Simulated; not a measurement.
## SrLiSb, vacancy hop by nudged elastic band

Input:

```yaml
crystal:
  lattice:
    - [8.094434, 0.0, 0.0]
    - [0.0, 9.693476, 0.0]
    - [0.0, 0.0, 8.508132]
  atoms:
    - { symbol: Sr, position: [0.0034176, 0.12533498, 0.29230442] }
    - { symbol: Sr, position: [0.4966268, 0.37450591, 0.78944766] }
    - { symbol: Sr, position: [0.5048567, 0.12901261, 0.20999701] }
    - { symbol: Sr, position: [0.99894677, 0.37528121, 0.70786234] }
    - { symbol: Li, position: [0.16310593, 0.12627054, 0.92580415] }
    - { symbol: Li, position: [0.838202, 0.37855741, 0.07766185] }
    - { symbol: Li, position: [0.65983391, 0.12479316, 0.5836825] }
    - { symbol: Sb, position: [0.27521907, 0.12495608, 0.59322773] }
    - { symbol: Sb, position: [0.22710603, 0.37427425, 0.08780618] }
    - { symbol: Sb, position: [0.77141201, 0.12607082, 0.90964455] }
    - { symbol: Sb, position: [0.72471132, 0.37469583, 0.40846295] }
    - { symbol: Sr, position: [0.00366305, 0.62540443, 0.29287444] }
    - { symbol: Sr, position: [0.49341185, 0.8771083, 0.79060216] }
    - { symbol: Sr, position: [0.5075816, 0.62267372, 0.2090079] }
    - { symbol: Sr, position: [0.99583213, 0.87274978, 0.70928271] }
    - { symbol: Li, position: [0.33571099, 0.8770167, 0.42695937] }
    - { symbol: Li, position: [0.15944268, 0.62469224, 0.92554561] }
    - { symbol: Li, position: [0.8402204, 0.87433891, 0.07483792] }
    - { symbol: Li, position: [0.66170337, 0.62641743, 0.57331012] }
    - { symbol: Sb, position: [0.27345676, 0.62258663, 0.59149969] }
    - { symbol: Sb, position: [0.22398472, 0.87746348, 0.09349759] }
    - { symbol: Sb, position: [0.77262955, 0.62591506, 0.90651721] }
    - { symbol: Sb, position: [0.72692518, 0.87671719, 0.4113601] }
kpoints:
  mp_grid: { grid: [2, 2, 2] }
magnetization:
  spin_polarized: false
scf:
  occupations: { method: gaussian, width: 0.1 }
hamiltonian:
  pseudopotentials: { kind: paw }
  xc: pbe
basis:
  ecutwfc: 420
neb:
  images: 3
  relax_end_points: true
  climbing: true
  f_tol: 0.05
  max_iterations: 40
  order_check: false
  final_atoms:
    - { symbol: Sr, position: [0.0034176, 0.12533498, 0.29230442] }
    - { symbol: Sr, position: [0.4966268, 0.37450591, 0.78944766] }
    - { symbol: Sr, position: [0.5048567, 0.12901261, 0.20999701] }
    - { symbol: Sr, position: [0.99894677, 0.37528121, 0.70786234] }
    - { symbol: Li, position: [0.16310593, 0.12627054, 0.92580415] }
    - { symbol: Li, position: [0.838202, 0.37855741, 0.07766185] }
    - { symbol: Li, position: [0.33338008, 0.37719773, 0.42404929] }
    - { symbol: Sb, position: [0.27521907, 0.12495608, 0.59322773] }
    - { symbol: Sb, position: [0.22710603, 0.37427425, 0.08780618] }
    - { symbol: Sb, position: [0.77141201, 0.12607082, 0.90964455] }
    - { symbol: Sb, position: [0.72471132, 0.37469583, 0.40846295] }
    - { symbol: Sr, position: [0.00366305, 0.62540443, 0.29287444] }
    - { symbol: Sr, position: [0.49341185, 0.8771083, 0.79060216] }
    - { symbol: Sr, position: [0.5075816, 0.62267372, 0.2090079] }
    - { symbol: Sr, position: [0.99583213, 0.87274978, 0.70928271] }
    - { symbol: Li, position: [0.33571099, 0.8770167, 0.42695937] }
    - { symbol: Li, position: [0.15944268, 0.62469224, 0.92554561] }
    - { symbol: Li, position: [0.8402204, 0.87433891, 0.07483792] }
    - { symbol: Li, position: [0.66170337, 0.62641743, 0.57331012] }
    - { symbol: Sb, position: [0.27345676, 0.62258663, 0.59149969] }
    - { symbol: Sb, position: [0.22398472, 0.87746348, 0.09349759] }
    - { symbol: Sb, position: [0.77262955, 0.62591506, 0.90651721] }
    - { symbol: Sb, position: [0.72692518, 0.87671719, 0.4113601] }
```

Run with:

```bash
dft run input.yaml --threads 4 --pin off --max-ram 8192MiB --backend cpu --events-out ev --progress --plain --runs-dir out
```

Origin of the cell: a database entry, scaled a little.

The cell is 1×2×1 cells of SrLiSb with one Li taken out; atom 7 (Li) hops into the empty site, 3.85 Å away before the end points are relaxed. All atoms were shaken by about 0.02 Å first.

Output (shortened):

```
Warning: neb: disabling space-group detection — the band's intermediate images generally break the endpoint symmetry, so no spatial operation reduces the k-mesh or symmetrises the density, ex […]
Pseudopotentials: kind: paw
Pseudopotential: Sr, paw, valence charge 10, recommended cutoff 420 eV (normal), Sr.paw
Pseudopotential: Li, paw, valence charge 3, recommended cutoff 420 eV (normal), Li.paw
Pseudopotential: Sb, paw, valence charge 15, recommended cutoff 420 eV (normal), Sb.paw
Functional definition: PBE
  exchange = pbe_x(kappa = kappa, mu = beta*pi^2/3)
  correlation = pbe_c(beta = beta)
parallel-image band execution: 2 concurrent image workers
NEB image 0
Crystal: 23 atoms, lattice volume = 667.575 Å³
Basis set: ecut = 420 eV, 13079 PW (Γ), exchange–correlation on 120×144×120 points (8 copies of the dense FFT grid, shifted against one another)
[… 9 lines left out …]
Initial density: superposition of atomic densities (neutral atoms: chi_scale 0, normalization atom), corrected by the library's trained network
Functional: x = pbe(κ = 0.804, μ = 0.219515), c = pbe(β = 0.066725)
SCF iter   1: F=—  HF=-81684.142752 eV  Δρ=1.26e-3  dr2=2.04e-2
SCF iter   2: F=—  HF=-81684.143115 eV  Δρ=9.15e-4  dr2=1.40e-2
SCF iter   3: F=—  HF=-81684.141986 eV  Δρ=4.06e-4  dr2=2.47e-3
[… 3 lines left out …]
SCF iter   7: F=—  HF=-81684.141625 eV  Δρ=1.22e-5  dr2=2.29e-6
SCF iter   8: F=—  HF=-81684.141625 eV  Δρ=5.03e-6  dr2=3.90e-7
SCF iter   9: F=-81684.141625 eV  HF=-81684.141625 eV  Δρ=1.87e-6  dr2=7.52e-8
NEB iter   1: max|band force component| = 1.225e0 eV/Å  barrier→ = 1.8959 eV  barrier← = 1.8959 eV  Δτ_max = 0.2000 Å  (42 SCF iters)
NEB iter   2: max|band force component| = 3.528e-1 eV/Å  barrier→ = 1.3505 eV  barrier← = 1.3505 eV  CI = image 2  Δτ_max = 0.1085 Å  (26 SCF iters)
NEB iter   3: max|band force component| = 6.007e-2 eV/Å  barrier→ = 1.2575 eV  barrier← = 1.2575 eV  CI = image 2  Δτ_max = 0.0362 Å  (21 SCF iters)
NEB iter   4: max|band force component| = 2.316e-2 eV/Å  barrier→ = 1.2445 eV  barrier← = 1.2445 eV  CI = image 2  Δτ_max = 0.0184 Å  (18 SCF iters)
NEB iter   5: max|band force component| = 3.933e-2 eV/Å  barrier→ = 1.2428 eV  barrier← = 1.2428 eV  CI = image 2  Δτ_max = 0.0000 Å  (6 SCF iters)
--- NEB band (5 images, 5 band iterations, 113 SCF iterations, 55 more in tests of the images' electronic states and relaxations of end points) ---
  forward barrier  = 1.242811 eV
  backward barrier = 1.242815 eV
  lagrangian_above_aufbau_ev (what the smearing adds, to first order; not taken off the barriers): saddle image -0.006051 eV, end points -0.007664 and -0.007643 eV
  climbing image's point = of an order that was not read
  energies are F+E_penalty+E_count in eV, relative to image 0
  image     s (Å)  Δ vs image 0  max|band force component| (eV/Å)
      0    0.0000      0.000000                                 —
      1    1.0352      0.570551                          3.930e-2
  *   2    2.0733      1.242811                          1.293e-2
      3    3.1100      0.571853                          3.933e-2
      4    4.1439     -0.000004                                 —
```

The converged band:

```tsv
image	path over all atoms (Å)	ΔF (eV)	Li x	y	z (Å)
0	0.00	0.000	5.41	1.18	4.93
1	1.04	0.571	4.69	1.71	4.58
2	2.07	1.243	4.05	2.43	4.26
3	3.11	0.572	3.40	3.15	3.94
4	4.14	0.000	2.68	3.67	3.59
```

Highest image (2), forces in eV/Å:

```xyz
23
Lattice="8.094 0.000 0.000 0.000 9.693 0.000 0.000 0.000 8.508" Properties=species:S:1:pos:R:3:forces:R:3 pbc="T T T" image=2
Sr   -0.012    1.216    2.519   -0.002   -0.002   -0.001
Sr    4.019    3.712    6.897   -0.006   -0.004    0.003
Sr    4.072    1.146    1.620    0.006    0.004   -0.003
Sr    8.103    3.641    5.997    0.002    0.002    0.001
Li    1.213    1.196    7.895   -0.003    0.001    0.004
Li    6.878    3.661    0.622    0.003   -0.001   -0.004
Li    4.045    2.429    4.258    0.000    0.000    0.000
Sb    2.045    1.125    5.151    0.005    0.001   -0.002
Sb    1.758    3.623    0.743    0.013   -0.004   -0.008
Sb    6.333    1.235    7.773   -0.013    0.004    0.008
Sb    6.045    3.733    3.366   -0.005   -0.001    0.002
Sr    0.067    6.083    2.478   -0.001    0.001    0.001
Sr    4.073    8.608    6.620    0.001    0.002    0.004
Sr    4.018    5.943    1.896   -0.002   -0.002   -0.004
Sr    8.023    8.469    6.038    0.001   -0.001   -0.001
Li    2.716    8.495    3.609   -0.001   -0.001    0.001
Li    1.356    6.074    7.842   -0.010   -0.003    0.003
Li    6.735    8.477    0.675    0.010    0.003   -0.003
Li    5.375    6.056    4.908    0.001    0.001   -0.001
Sb    2.287    6.086    5.085    0.005   -0.004    0.004
Sb    1.811    8.467    0.798    0.002    0.008    0.004
Sb    6.279    6.084    7.719   -0.002   -0.008   -0.004
Sb    5.803    8.465    3.432   -0.005    0.004   -0.004
```

Barrier of this path: 1.24 eV forwards, 1.24 eV backwards, after 5 band iterations.

Caveats: no moments, though an odd count or open d shells may carry them; no spin-orbit coupling, though heavy elements are present; the k mesh is coarse if the cell is a metal; a small cell with a neutral vacancy and no spin, whose shape can make like sites unlike; the cell is held at a rescaled volume, and strain moves barriers; the hop was drawn among near neighbours and need not be the easiest path; few images and a loose tolerance, and neither the top nor the ends were tested for their order.

The run took 5.8 min on 4 threads of Intel(R) Xeon(R) Platinum 8259CL CPU @ 2.50GHz (Skylake/Cascade Lake), with other jobs on the host, peak memory 3.3 GiB, from the program's own first density.
